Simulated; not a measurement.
Given:

SiO₂:
```yaml
crystal:
  lattice:
    - [4.08159, 0.00000, 0.00000]
    - [0.00000, 5.04083, 0.00000]
    - [0.00000, 0.00000, 4.49592]
  atoms:
    - { symbol: Si, position: [0.50000, 0.34791, 0.75000] }
    - { symbol: Si, position: [0.50000, 0.65209, 0.25000] }
    - { symbol: Si, position: [0.00000, 0.15209, 0.25000] }
    - { symbol: Si, position: [0.00000, 0.84791, 0.75000] }
    - { symbol: O, position: [0.26841, 0.61716, 0.58016] }
    - { symbol: O, position: [0.73159, 0.38284, 0.41984] }
    - { symbol: O, position: [0.23159, 0.88284, 0.08016] }
    - { symbol: O, position: [0.76841, 0.11716, 0.91984] }
    - { symbol: O, position: [0.76841, 0.88284, 0.41984] }
    - { symbol: O, position: [0.23159, 0.11716, 0.58016] }
    - { symbol: O, position: [0.73159, 0.61716, 0.91984] }
    - { symbol: O, position: [0.26841, 0.38284, 0.08016] }
```

This is the PBEsol-relaxed structure. Tensor components refer to the Cartesian frame of this cell.

Q: All from PBEsol (plane waves, PAW), unless another level is named. Estimate the electronic dielectric constant ε∞ (DFPT).

A: 3.48 (xx), 3.57 (yy), 3.62 (zz).

Q: Give the Born charges (a third of the trace).

A: Si +3.95, O -1.97 e.

Space group Pbcn. The workflow started from a Materials Project entry (that database holds measured and hypothetical structures alike); the Crystallography Open Database copy checked does not list it. It is not the phase usual at ambient conditions (space group No. 92, 152, 154). Symmetry was held in the PBEsol relaxation; its stability against distortions is not shown here.

Potentials: the later of the program's two PAW sets.
